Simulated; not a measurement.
ScCuS2 in space group P3m1 (No. 156; S on 1b, S on 1c, Cu on 1b, Sc on 1a) under volume change, the unnamed program at the PBE level (PAW), shape and atoms relaxed at each volume.

```
V (Å³/atom)  E − E(relaxed) (meV/atom)  P (GPa)  gap on the k-mesh (eV)
-----------  -------------------------  -------  ----------------------
16.705                            46.7     9.88                    0.77
17.256                             [?]      [?]                     [?]
17.807                             [?]      [?]                     [?]
18.358                             0.0    -0.01                    0.90
18.908                             4.2    -2.34                    0.94
19.459                            15.7    -4.32                    0.97
20.010                            33.4    -5.98                    0.99
```

What belongs in the gaps?


- 17.256, E − E(relaxed) (meV/atom): 19.5
- 17.256, P (GPa): 6.02
- 17.256, gap on the k-mesh (eV): 0.82
- 17.807, E − E(relaxed) (meV/atom): 4.6
- 17.807, P (GPa): 2.76
- 17.807, gap on the k-mesh (eV): 0.86

What does a third-order Birch–Murnaghan fit give for V₀, B₀ and B′?

V₀ = 18.36 Å³/atom, B₀ = 84.5 GPa, B′ = 4.6.

How does the gap respond to pressure near equilibrium?

dE_g/d ln V ≈ 1.2 eV, so dE_g/dP = −(dE_g/d ln V)/B₀ ≈ -14 meV/GPa (for the gap sampled on this mesh).

The workflow started from an entry of the Crystallography Open Database (COD). Its standing as an ambient phase is unchecked. The PBE relaxation kept the symmetry of its start; whether a distortion lowers the energy is not shown. The run is not spin-polarised.

Potentials: the later of the program's two PAW sets.
